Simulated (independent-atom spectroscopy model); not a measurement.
## CaH₁₂Cl₂O₆: photoelectron survey

Material: CaH₁₂Cl₂O₆, density 1.677 g/cm³ (from a DFT-relaxed cell). Peak areas are calculated for a homogeneous solid (computed cross sections, dipole angular factors, TPP-2M paths, tabulated binding energies of the elements, no chemical shifts). The TPP-2M gap parameter is set to 0, which shortens the paths if the solid is an insulator. At this photon energy non-dipole terms are ignored and TPP-2M is extrapolated. Listed are full shells bound by more than 14 eV, with kinetic energy above 150 eV and area above 1 % of the strongest (a doublet is listed only if both partners pass the cuts on binding and kinetic energy, and then whole if its stronger partner passes 1 %); Auger lines and the 2s levels of N, O and F are left out, and shallow levels are bands in real solids.

Conditions: photon energy 5414.7 eV, 90° between source and analyser.

| binding energy (eV) | assignment | relative intensity |
| --- | --- | --- |
| 18.0 | Cl 3s | 1.2 |
| 44.3 | Ca 3s | 1.4 |
| 200.0 | Cl 2p3/2 | 2.2 |
| 202.0 | Cl 2p1/2 | 1.2 |
| 270.0 | Cl 2s | 11.4 |
| 346.2 | Ca 2p3/2 | 2.9 |
| 349.7 | Ca 2p1/2 | 1.5 |
| 438.4 | Ca 2s | 9.8 |
| 532.0 | O 1s | 27.9 |
| 2822.0 | Cl 1s | 100.0 |
| 4038.5 | Ca 1s | 51.7 |

No peak is listed for H: its lines are not excited, lie outside the range or fall under the cut.
